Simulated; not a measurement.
BaS:
```yaml
crystal:
  lattice:
    - [0.00000, 3.21440, 3.21440]
    - [3.21440, 0.00000, 3.21440]
    - [3.21440, 3.21440, 0.00000]
  atoms:
    - { symbol: Ba, position: [0.00000, 0.00000, 0.00000] }
    - { symbol: S, position: [0.50000, 0.50000, 0.50000] }
```

Relaxed with PBE.

Task: Decompose the optical modes at the zone centre into irreducible representations, and say which are infrared and Raman allowed.

Result: Point group m-3m: Γ_opt = T1u. Infrared: T1u. Raman: none.

Task: Assign frequencies (DFPT, DFT-PBE with PAW potentials; without the LO–TO term).

Result: T1u 135 cm⁻¹.

Space group Fm-3m (rock salt). The PBE relaxation kept the symmetry of its start; phonons on a q-mesh show no instability. Scalar-relativistic: spin–orbit coupling is off unless named, which matters more the heavier the elements.

Potentials: the later of the program's two PAW sets.
